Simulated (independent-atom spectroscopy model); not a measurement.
**Li₂Mn₃GaO₈: microprobe k-ratios**

Material: Li₂Mn₃GaO₈, density 4.269 g/cm³ (from a DFT-relaxed cell). k-ratios are calculated against notional pure-element standards by Monte Carlo with 8000 tracks; absorption is included, secondary fluorescence is not, and H to Be give no line. Absorption of lines under 1 keV comes from tables that are poor there, so their k-ratios are uncertain by tens of per cent; lines near an edge of the matrix are ill-defined too.

Beam 10 keV at normal incidence, take-off angle 40°.

```
 line  mass share (%)  k-ratio  k / mass fraction  escaping fraction  mean depth (nm)
Mn Kα            43.8    0.388               0.89               0.99              120
Ga Lα            18.5    0.112               0.60               0.58              210
 O Kα            34.0    0.313               0.92               0.65              230
```

Run: 0.38 s of CPU time on 1 thread of Intel(R) Xeon(R) Processor @ 2.60GHz (shared host), peak memory 0.87 GiB. The time includes the standards where they had not yet been cached.
